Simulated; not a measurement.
In r²SCAN in a plane-wave PAW code, ZrGe in the orthorhombic phase (Pnma; Zr on 4c, Ge on 4c) relaxes to a = 7.098 Å, b = 3.921 Å, c = 5.406 Å. Against the elements it lies at -0.88 eV/atom, with no fitted shifts.

Electronic character: metallic (no gap).

The first step of the workflow began from a Materials Project structure, measured or hypothetical; the Crystallography Open Database copy checked does not list it. Its standing as an ambient phase is unchecked. The cell was relaxed with r²SCAN under the symmetry of its start; whether a distortion lowers the energy is not shown. The run is not spin-polarised. The references are the lowest solids computed at this level, not always the standard phases. Spin–orbit coupling is left out wherever it is not named.

Potentials: the later of the program's two PAW sets.
